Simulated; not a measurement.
PaPb₂ (MoSi2-type structure)

The computed numbers are results of PBE, scalar-relativistic (collinear spin) in a plane-wave PAW code at 420 eV, 12×12×12 k-mesh, Gaussian smearing of 0.05 eV; PAW files: the program's generated set soft_2.

```cif
data_structure
_symmetry_space_group_name_H-M 'P 1'
_symmetry_Int_Tables_number 1
_cell_length_a 6.1168
_cell_length_b 6.1168
_cell_length_c 6.1168
_cell_angle_alpha 142.328
_cell_angle_beta 142.328
_cell_angle_gamma 54.335
_cell_volume 84.90
loop_
_atom_site_label
_atom_site_type_symbol
_atom_site_fract_x
_atom_site_fract_y
_atom_site_fract_z
_atom_site_occupancy
Pa1 Pa 0.00000 0.00000 0.00000 1
Pb1 Pb 0.32642 0.32642 0.00000 1
Pb2 Pb 0.67358 0.67358 0.00000 1
```

The structure was built from a prototype; whether the compound forms in it isn't claimed.

Magnetic state: ferromagnetic, site spin moments Pa 0.70 μB.

The cell above was scaled in volume, and shape and atoms were relaxed at each volume within its symmetry. Energies are counted from the cell above.

The cell is relaxed to zero pressure at this level.

```tsv
V (Å³/atom)	ΔE (meV/atom)	P (GPa)	largest moment (μB)
26.74	?	?	?
27.17	10.0	2.9	0.55
27.73	2.5	1.4	0.62
28.30	0.0	0.1	0.70
28.86	2.0	-1.1	0.78
29.43	7.8	-2.1	0.89
30.28	21.7	-3.2	1.10
31.13	41.5	-4.3	1.23
```

Problem. Fill in the withheld row.

Solution. ΔE (meV/atom): 19.4, P (GPa): 4.2, largest moment (μB): 0.49.

Problem. What do the points give for the equilibrium volume, the bulk modulus and its pressure derivative (third-order Birch–Murnaghan)?

Solution. V0 = 28.32 Å³/atom, B0 = 61 GPa, B0′ isn't fixed: the energies give 6.9, and a fit of the pressures differs by over 0.35.

B0·V0 = 61.1 GPa × 28.32 Å³ = 10.80 eV/atom sets the scale: near the minimum ΔE ≈ ½ B0 V0 x², with x = V/V0 − 1, and a pressure of 0.6 GPa squeezes the volume by about 1 %. At the ends of the curve: x = −5.6 % predicts 16.7 meV/atom and the run gives 19.4; x = +9.9 % predicts 53.3 meV/atom and the run gives 41.5. The lopsidedness is anharmonic: atoms resist being pushed together more than being pulled apart.

The moment grows with the volume: wider spacing narrows the bands, and exchange then polarises them more fully.

The moments change along the equation of state, so B0 holds a magnetic softening and is less sure. Scalar-relativistic only: spin–orbit splittings of the heavy atoms' levels are missing. The run wasn't fully tested for a lower electronic state. Site moments are of spin, integrated over atomic spheres. The moments were started parallel, and the real magnetic order may be another. The run is a metal.

Timing: 8 of the runs behind this (inputs of 3 atoms) needed 42 to 85 s of wall time each (median 53 s), on 2 threads (processor not recorded). The program was a development build.
